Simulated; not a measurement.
The relaxed structure here is a generated cell of Bi: the first start was made by placing the elements on the sites of a structure type, and the end was not matched to a known phase here, so it may be hypothetical. Known forms of Bi include space group No. 166.

A relaxed structure of Bi. Space group Cmcm (No. 63). Calculation: PBEsol (plane waves to 420 eV, PAW, scalar-relativistic).

```cif
data_Bi4
_chemical_formula_sum 'Bi4'
_space_group_name_H-M_alt 'Cmcm'
_space_group_IT_number 63
_space_group_name_Hall '-C 2c 2'
_cell_length_a 4.64752
_cell_length_b 4.49380
_cell_length_c 6.34842
_cell_angle_alpha 90.000
_cell_angle_beta 90.000
_cell_angle_gamma 90.000
loop_
_atom_site_label
_atom_site_type_symbol
_atom_site_symmetry_multiplicity
_atom_site_Wyckoff_symbol
_atom_site_fract_x
_atom_site_fract_y
_atom_site_fract_z
_atom_site_occupancy
Bi1 Bi 4 c 0.00000 0.06413 0.75000 1
```
(The calculation used a cell of 2 atoms; values per cell refer to that cell.)

- Volume per atom: 33.15 Å³
- Density: 10.47 g/cm³
- Band gap: no gap (metallic)
- Density of states at the Fermi level: about 0.54 states/eV/atom (0.05 eV Fermi–Dirac broadening, 14×14×8 k-mesh)
- Shortest distances: Bi–Bi 3.23 Å
- k-mesh: 14×14×8

Band energies at high-symmetry points (eV from the Fermi level; labels of this space group; no spin-orbit coupling), from −5 eV up to 2.0 eV:

```csv
point,energies
Γ,–
Y,-3.41 -2.75 -1.46 -1.43 -1.21
F0,-3.40 -2.74 -1.45 -1.41 -1.22
Δ0,-3.40 -2.74 -1.45 -1.41 -1.22
Z,-1.74 -1.74
B0,-2.59 -2.59 -2.36 -2.36
G0,-2.59 -2.59 -2.36 -2.36
T,-2.60 -2.60 -2.36 -2.36
```

No spin polarisation in the result.

The run could not lose the symmetry of its start: the end is stationary, and may be a saddle point rather than a minimum.

It was reached from a disturbed copy of a Im-3m (No. 229) cell (bcc (W type)), against which it lies -0.06 eV/atom.
